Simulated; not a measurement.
## NMR crystallography of LiH with Cs replacing Li: given against relaxed positions

Start: a supercell of LiH (rock salt type, Fm-3m) built from a COD entry, with all atoms left at the host's positions.

Space group Fm-3m (No. 225); a = 12.2205 Å.

```csv
site,Wyckoff,site symmetry,x,y,z
Cs,4a,m-3m,0.0000,0.0000,0.0000
Li2,48h,m.m2,0.1667,0.1667,0.0000
Li5,32f,.3m,0.3333,0.1667,0.1667
Li15,24e,4m.m,0.5000,0.5000,0.3333
H28,32f,.3m,0.1667,0.1667,0.1667
H30,24e,4m.m,0.5000,0.5000,0.1667
H32,48i,m.m2,0.5000,0.3333,0.3333
H41,4b,m-3m,0.5000,0.5000,0.5000
```

One atom of each set is listed; the run and its k-mesh use a cell of 54 atoms with edges of 8.64, 8.64, 8.64 Å.

Level of theory: DFT, PBE, plane waves and PAW, scalar-relativistic, 420 eV cutoff, Γ-centred 3×3×3 k-points, Fermi–Dirac smearing 0.01 eV.

The largest force at the start is 3.5 eV/Å. Relaxing the ions at fixed cell moves them by 0.430 Å at most (atom 34, H) and 0.158 Å rms.

| site | moved (Å) | first shell before | first shell after | V_zz before (10²¹ V/m²) | η before |
| --- | --- | --- | --- | --- | --- |
| Cs | 0.000 | 6 H at 2.04 Å | 6 H at 2.47 Å | 0.00 | – |
| Li2 | 0.124 | 6 H at 2.04 Å | 6 H at 1.95–2.15 Å | 0.13 | 0.89 |
| Li15 | 0.070 | 6 H at 2.04 Å | 6 H at 1.68–2.04 Å | -0.065 | 0.00 |
| H28 | 0.040 | 6 Li at 2.04 Å | 6 Li at 2.02–2.08 Å | 0.010 | 0.00 |
| H30 | 0.430 | 5 Li at 2.04 Å, 1 Cs at 2.04 Å | 5 Li at 1.68–2.15 Å; also 1 Cs at 2.47 Å | 0.31 | 0.00 |
| H32 | 0.000 | 6 Li at 2.04 Å | 6 Li at 1.95–2.04 Å | -0.012 | 0.62 |

(1) What are V_zz and η after the relaxation?

## Answers

(1) 

```tsv
site	V_zz after	η after	change of V_zz
Cs	0.00	–	0.00
Li2	0.13	0.93	0.00
Li15	-0.15	0.00	-0.08
H28	-0.028	0.00	-0.04
H30	0.39	0.00	+0.08
H32	-0.047	0.92	-0.04
```

The largest change of V_zz is on Li15, from -0.065 to -0.15. Other sites with |V_zz| of 0.02 or less aren't listed.

The defect repeats with the cell of 54 atoms, so it feels its images: sites between two images don't show the values beside a lone defect, and zeros or small values of η there can come from the images' arrangement. With these PAW files V_zz is typically within 2 to 3 % of all-electron values, but misses above 10 % occur on Li.
Before: Without spin–orbit coupling (the program notes it for Cs) the gradients can shift by some per cent, and by up to a factor of two, as the program warns. The neighbours have not yet relaxed around the defect (largest force 3.5 eV/Å), so the values at and beside it are those of a strained start, not of the defect in a real crystal.
After: The relaxation keeps the site symmetry m-3m of the start, so the impurity can't leave its site; a start off the site could end lower.

Of two timed runs behind this (inputs of 54 atoms), the shorter needed 22 s of wall time and the longer 53 s, on one thread of Intel Xeon 6975P-C (Granite Rapids). Launch command: `dft run input.yaml --threads 1 --pin off --max-ram 2560MiB --backend cpu --events-out ev --progress --plain --runs-dir out`. The machines were shared, and the program was a development build.
